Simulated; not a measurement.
A scan (energy over volume and axial ratio; atoms clamped) gave these values. All values below come from r2SCAN (plane waves to 500 eV, PAW, scalar-relativistic).

| Item | Value |
|---|---|
| Shear modulus C′ = (C11 − C12)/2 (fit, atoms clamped) | 11.7 GPa |

Of these crystals, all scanned alike, which one is it?
A) hypothetical FeGe (rock salt)
B) BaZrO₃ (cubic perovskite)
C) MnO (rock salt)
D) RbH (rock salt)

D, RbH (rock salt). The others have, for the shear modulus C′ = (C11 − C12)/2: FeGe 69 GPa, MnO 44 GPa, BaZrO3 117 GPa

All were relaxed with their symmetry unable to fall. At this level the bands of MnO touch or barely overlap; measurements give the solid a gap. BaZrO3 is run without spin polarisation. FeGe was placed on the rocksalt prototype; in this space group it isn't among the measured cells at hand, so it is a hypothetical phase, unless it forms under other conditions; the measured ambient cells at hand have space group No. 198. MnO is run spin-polarised and with no Hubbard U; the real compound is an antiferromagnetic insulator, a state that this run doesn't describe. Relaxed FeGe ends ferromagnetic. Relaxed MnO ends ferromagnetic. Other magnetic orders were not checked, so this need not be the ground state. (This holds for the magnetic or f-shell members.)

(Under strain, the slope of the energy per volume gives the stress and its curvature an elastic modulus.)
